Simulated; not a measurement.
P2Ru:
```
P2Ru
1.0
    5.10260     0.00000     0.00000
    0.00000     5.86861     0.00000
    0.00000     0.00000     2.86202
P Ru
4 2
Direct
  0.33752   0.87183   0.50000
  0.66248   0.12817   0.50000
  0.83752   0.62817   0.00000
  0.16248   0.37183   0.00000
  0.50000   0.50000   0.50000
  0.00000   0.00000   0.00000
```

Relaxed with PBEsol. Special points in fractions of this cell's reciprocal vectors: Γ (0.000, 0.000, 0.000); X (0.500, 0.000, 0.000); S (0.500, 0.500, 0.000); Y (0.000, 0.500, 0.000); Z (0.000, 0.000, 0.500); U (0.500, 0.000, 0.500); R (0.500, 0.500, 0.500); T (0.000, 0.500, 0.500).

Problem. List the band energies nearest the valence-band maximum at these points for PBEsol with spin–orbit coupling in a plane-wave PAW code.

Solution. In eV from the valence-band maximum; about four levels below and three above (degenerate sets whole), none deeper than 8.9 eV; points with the same levels are listed once.

| k | below | above |
|---|---|---|
| Γ | -0.57 -0.57 -0.30 -0.30 | 1.60 1.60 3.17 3.17 |
| X | -0.56 -0.56 -0.56 -0.56 | 3.81 3.81 3.81 3.81 |
| S | -0.44 -0.44 -0.44 -0.44 | 2.69 2.69 2.69 2.69 |
| Y | -0.61 -0.61 -0.61 -0.61 | 2.84 2.84 2.84 2.84 |
| Z | -0.93 -0.93 -0.93 -0.93 | 1.18 1.18 1.18 1.18 |
| U | -1.32 -1.32 -1.24 -1.24 | 2.07 2.07 2.09 2.09 |
| R | -0.30 -0.30 -0.30 -0.30 | 1.56 1.56 1.56 1.56 |
| T | -0.04 -0.04 0.00 0.00 | 1.34 1.34 1.36 1.36 |

Space group Pnnm. The workflow started from a Materials Project entry (that database holds measured and hypothetical structures alike); the Crystallography Open Database files this formula in space group No. 58, but the cells were not matched. Its standing as an ambient phase is unchecked. Symmetry was held in the PBEsol relaxation; whether a distortion lowers the energy is not shown. No spin polarisation was allowed.

Potentials: the later of the program's two PAW sets.
